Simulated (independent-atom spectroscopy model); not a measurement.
**Ion backscattering of Er₃S₃OF**

Material: Er₃S₃OF, density 7.073 g/cm³ (from a DFT-relaxed cell). Calculated for a thin film: kinematic factor at the mean atomic weight, Rutherford cross section in the laboratory frame with L'Ecuyer screening, area = atoms × cross section. Energy loss, isotope splitting and nuclear resonances are left out, resolution is ideal, and atoms about as light as the ion give no peak.

Conditions: 2 MeV ⁴He ions, scattering angle 120°.

```tsv
energy (keV)	assignment	relative intensity	kinematic factor	cross section (b/sr)
927	O	0.43	0.4635	0.137
1052	F	0.56	0.5258	0.177
1372	S	5.5	0.6861	0.578
1861	Er	100.0	0.9307	10.5
```

Task: How do the shares of the listed intensity compare with the atomic fractions?

Result: Er: 93.9 % of the intensity, 37.5 % of the atoms; S: 5.2 % of the intensity, 37.5 % of the atoms; F: 0.5 % of the intensity, 12.5 % of the atoms; O: 0.4 % of the intensity, 12.5 % of the atoms. The Rutherford cross section grows roughly as Z².
